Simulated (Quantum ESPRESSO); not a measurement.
**Electric field gradients in C$_{2}$SO$_{3}$ (changed cell)**

```xyz
6
Lattice="4.6742 0.0663 0.0000 0.0663 4.6742 0.0000 0.0000 0.0000 5.2584" Properties=species:S:1:pos:R:3 pbc="T T T"
C      2.5642     2.1763     2.6292
C     -0.1044     0.1044     0.0000
S      1.4647     3.2758     2.6292
O      3.3922     1.3484     2.6292
O      3.8102     4.0161     0.0000
O      0.7244     0.9303     0.0000
```
The cell was made here from a computed Materials Project entry: one of 4 O replaced by S, cell and atoms relaxed (PBE without dispersion, pw.x of a modified build of Quantum ESPRESSO, symmetry kept). The parent is CO2 in P4₂/mnm; whether this form has been observed was not checked. The swapped cell is a model, not a known phase. Stability against distortions was not tested.

Convention: |Vzz| is the largest principal value, η_Q = (Vxx − Vyy)/Vzz, |C_Q| = |eQVzz/h|. Cores are frozen. Against all-electron runs on small test molecules, this scheme's |Vzz| missed by +9 % on C, −3 % on S, −2 to +6 % on O.

Quadrupole moments taken as inputs (sizes, barn, from the tables of PySCF and pymatgen): ³³S 0.0678, ¹⁷O 0.0256.

Question: What do the calculations give at each independent site (field gradients by PBE PAW (JTH datasets; density from pw.x of Quantum ESPRESSO, gradients reconstructed from it by a script), 22.5 Ha, k-mesh 5×5×5 through Γ)?

Answer: 
```tsv
site	site symmetry	Vzz (10²¹ V/m²)	η_Q	∣C_Q∣ (MHz)
C1 (atom 1)	mm2	-4.80	0.05	–
C2 (atom 2)	mm2	-4.96	0.01	–
S (atom 3)	mm2	15.22	0.01	25.0 (³³S)
O1 (atom 4)	mm2	3.54	0.16	2.19 (¹⁷O)
O2 (atoms 5, 6)	m	6.94	0.02	4.29 (¹⁷O)
```
